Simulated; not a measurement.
Given:

NdAs:
```xyz
4
Lattice="2.1360 1.2332 6.9762 -2.1360 1.2332 6.9762 0.0000 -2.4665 6.9762" Properties=species:S:1:pos:R:3 pbc="T T T"
Nd     0.0000     0.0000     0.0000
As     0.0000     0.0000    15.6966
Nd     0.0000     0.0000    10.4644
As     0.0000     0.0000     5.2322
```
Starting moments (μB, in the order of the atoms Nd As Nd As): 3.2 0.0 -3.2 0.0.

This is the r²SCAN-relaxed structure.

Question: All from plane-wave PAW r²SCAN, unless another level is named. Predict the electron effective mass.

Answer: 0.13, 0.13, 1.4 mₑ (principal values).

Question: And the band gap?

Answer: 0.43 eV (indirect).

Question: And the smallest direct gap on the standard path?

Answer: 0.50 eV.

Question: Predict the weight of the conduction-edge state by species (Voronoi cells).

Answer: Nd 65 %, As 35 %.

Question: Predict the conduction-band minimum.

Answer: at F (3 equivalent valleys).

Question: What about the weight of the valence-edge state by species (Voronoi cells)?

Answer: As 52 %, Nd 48 %.

Space group Fm-3m (rock salt). The workflow started from an entry of the Crystallography Open Database (COD). Its standing as an ambient phase is unchecked. The r²SCAN relaxation kept the symmetry of its start, as lowered by the spin order; its stability against distortions is not shown here. The final state is antiferromagnetic, chosen from 2 collinear starts compared on coarse meshes (ties went to the first, and starts can fall back to one state), not a proven ground state. The 4f shell is in the valence, and the state reached may lie above the lowest one. Other orbital occupations within this spin state were not tried. No Hubbard U is applied. Point labels and valley counts follow the cell and symmetry of the run, lower than the named group. Spin–orbit coupling is left out wherever it is not named.

Potentials: the later of the program's two PAW sets.
